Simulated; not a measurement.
Each is relaxed and computed with LDA (plane waves, PAW). Which is the only metal?
(A) SiO2, I4/mmm (Si on 8h, O on 8f, O on 8i)
(B) NbCl5, C2/m (Pearson symbol mS72)
(C) SiC, 6H polytype
(D) Nb5Si3, I4/mcm (Si on 4a, Nb on 16l, Nb on 4c, Si on 8h)

D, Nb5Si3, I4/mcm (Si on 4a, Nb on 16l, Nb on 4c, Si on 8h). Nb5Si3: metal; SiO2: gap 5.35 eV; NbCl5: gap 2.10 eV (indirect); SiC: gap 1.97 eV (indirect). Not the usual ambient phase: SiO2, I4/mmm (Si on 8h, O on 8f, O on 8i). Standing as an ambient phase not checked: Nb5Si3, I4/mcm (Si on 4a, Nb on 16l, Nb on 4c, Si on 8h); NbCl5, C2/m (Pearson symbol mS72). Weakly bound layers, chains or molecules computed without a dispersion correction, so cells and soft constants are ill determined: NbCl5, C2/m (Pearson symbol mS72). Unstable at this level: SiO2, I4/mmm (Si on 8h, O on 8f, O on 8i). All cells were relaxed under the symmetry of their starts (and spin orders); stability against distortions was not tested throughout. Rows with no word on spin ran without spin polarisation. Scalar-relativistic: spin–orbit coupling is off unless named, which matters more the heavier the elements.

Potentials: the later of the program's two PAW sets.
